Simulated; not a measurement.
According to HSE06 in a plane-wave PAW code, CdSe in the rock salt structure (Fm-3m) relaxes to a = 5.688 Å. Cd has 6 nearest neighbours from 2.84 Å (octahedral); Se has 6 nearest neighbours from 2.84 Å (octahedral).

The Kohn–Sham gap is 0.34 eV (indirect). The valence maximum lies on the K–Γ line, 48 % of the way from K and the conduction minimum at X (3 equivalent valleys).

An equation-of-state fit gives a bulk modulus of 68.5 GPa. Bader charges are Cd +0.92, Se -0.92 e.

This is a known high-pressure phase of the composition, computed here at zero pressure and temperature. The cell was relaxed with HSE06 under the symmetry of its start; whether a distortion lowers the energy is not shown. The hybrid was solved on a coarse mesh, the path and, where they were found, the r²SCAN edge points; its band edges are the extreme levels among these. Scalar-relativistic: spin–orbit coupling is off unless named, which matters more the heavier the elements.

Potentials: the later of the program's two PAW sets.
